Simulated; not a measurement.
In:
```xyz
3
Lattice="1.6359 0.9445 8.4036 -1.6359 0.9445 8.4036 0.0000 -1.8889 8.4036" Properties=species:S:1:pos:R:3 pbc="T T T"
In     0.0000     0.0000     0.0000
In     0.0000     0.0000    19.6086
In     0.0000     0.0000     5.6023
```

Relaxed with r²SCAN+D4. Special points in fractions of this cell's reciprocal vectors: Γ (0.000, 0.000, 0.000); T (0.500, 0.500, 0.500); H2 (0.825, 0.175, 0.500); H0 (0.500, -0.175, 0.175); L (0.500, 0.000, 0.000); S0 (0.338, -0.338, 0.000); S2 (0.662, 0.000, 0.338); F (0.500, 0.000, 0.500).

Question: List the band energies nearest the Fermi level at these points for DFT-r²SCAN+D4 with PAW potentials.

Answer: In eV from the Fermi level; about four levels below and three above (degenerate sets whole), none deeper than 8.9 eV; points with the same levels are listed once.

```tsv
k	below	above
Γ	-7.67 -7.67 -0.04 -0.04	9.95 9.95 10.01 10.01
T	-5.08 -3.82	5.29 5.30 9.52 9.52
H2	-2.79 -1.73 -0.85 -0.75	0.71 0.74 1.59
L	-3.02 -2.99 -1.41 -1.22	3.20 4.09 5.37
S0	-1.52 -1.47 -0.14 -0.05	1.25 1.42 3.59
F	-3.55 -3.32 -0.69 -0.42	1.76 3.38 4.68
```

Space group R-3m (9R (Sm type)). The first step of the workflow began from a Materials Project structure, measured or hypothetical; the Crystallography Open Database copy checked does not list it. It is not the phase usual at ambient conditions (space group No. 139). The r²SCAN+D4 relaxation kept the symmetry of its start; its stability against distortions is not shown here. The pairwise dispersion correction was not fitted to metals. Scalar-relativistic: spin–orbit coupling is off unless named, which matters more the heavier the elements.

Potentials: the later of the program's two PAW sets.
